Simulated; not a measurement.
IrC:
```
CELL_PARAMETERS angstrom
      0.00000     2.30001     2.30001
      2.30001     0.00000     2.30001
      2.30001     2.30001     0.00000
ATOMIC_POSITIONS crystal
  Ir 0.00000 0.00000 0.00000
  C  0.25000 0.25000 0.25000
```

Relaxed with r²SCAN.

Q: Which orbitals make up the states near the Fermi level at the r²SCAN level (PAW)?

A: Within 0.5 eV of the Fermi level: Ir 5d 53 %, C 2p 31 %, C 2s 6 %, outside the projected shells 7 %. Projections are on Löwdin-orthogonalised atomic valence shells; empty p or d shells of many metals are not among them.

Q: Tabulate the density of states.

A: States/eV per cell of 2 atoms, in 0.25 eV bins, energy from the Fermi level.

```tsv
E (eV)	total	Ir 5d	C 2p	C 2s
-7.85	0.90	0.43	0.39	0.01
-7.60	1.35	0.65	0.58	0.01
-7.35	1.81	0.87	0.79	0.02
-7.10	1.59	0.75	0.73	0.01
-6.85	1.78	0.91	0.78	0.01
-6.60	2.58	1.44	1.05	0.01
-6.35	3.31	1.80	1.38	0.02
-6.10	2.13	1.14	0.90	0.01
-5.85	1.68	0.87	0.73	0.00
-5.60	1.33	0.69	0.59	0.00
-5.35	1.10	0.56	0.50	0.00
-5.10	0.93	0.46	0.44	0.00
-4.85	0.83	0.39	0.40	0.00
-4.60	1.20	0.62	0.53	0.00
-4.35	0.64	0.33	0.28	0.00
-4.10	0.02	0.01	0.01	0.00
-3.85	0.14	0.12	0.01	0.00
-3.60	0.69	0.56	0.08	0.01
-3.35	1.38	1.11	0.17	0.03
-3.10	2.80	2.27	0.34	0.07
-2.85	1.66	1.43	0.17	0.02
-2.60	1.35	1.27	0.06	0.00
-2.35	1.67	1.57	0.07	0.00
-2.10	3.58	3.27	0.23	0.01
-1.85	2.52	2.41	0.07	0.00
-1.60	0.19	0.19	0.00	0.00
-1.35	0.00	0.00	0.00	0.00
-1.10	0.02	0.02	0.00	0.00
-0.85	1.19	0.78	0.20	0.08
-0.60	1.33	0.80	0.29	0.08
-0.35	0.85	0.48	0.23	0.05
-0.10	0.68	0.36	0.21	0.04
0.15	0.58	0.29	0.20	0.03
0.40	0.48	0.22	0.19	0.02
0.65	0.29	0.13	0.11	0.02
0.90	0.33	0.16	0.13	0.02
1.15	0.63	0.34	0.18	0.07
1.40	0.78	0.42	0.21	0.09
1.65	0.89	0.48	0.25	0.10
1.90	0.83	0.42	0.26	0.08
2.15	0.82	0.40	0.29	0.07
2.40	0.85	0.40	0.32	0.07
2.65	0.91	0.41	0.37	0.06
2.90	1.01	0.45	0.43	0.06
3.15	1.24	0.54	0.56	0.06
3.40	1.29	0.54	0.60	0.06
3.65	1.31	0.53	0.63	0.05
3.90	1.33	0.51	0.65	0.06
4.15	1.09	0.40	0.52	0.07
4.40	1.00	0.35	0.45	0.09
4.65	0.83	0.29	0.38	0.07
```

Space group F-43m (zinc blende). The start of the workflow was typed in or built on a structure type; neither database checked (COD, Materials Project) lists it. Its standing as an ambient phase is unchecked. Symmetry was held in the r²SCAN relaxation; its stability against distortions is not shown here. The run is not spin-polarised. Its formation energy is positive at this level, so the cell may be metastable or incomplete. Scalar-relativistic: spin–orbit coupling is off unless named, which matters more the heavier the elements.

Potentials: the earlier of the program's two PAW sets. The files were generated under PBE; for other functionals the program regenerates the frozen cores, and for LDA and PBEsol the local potential too.
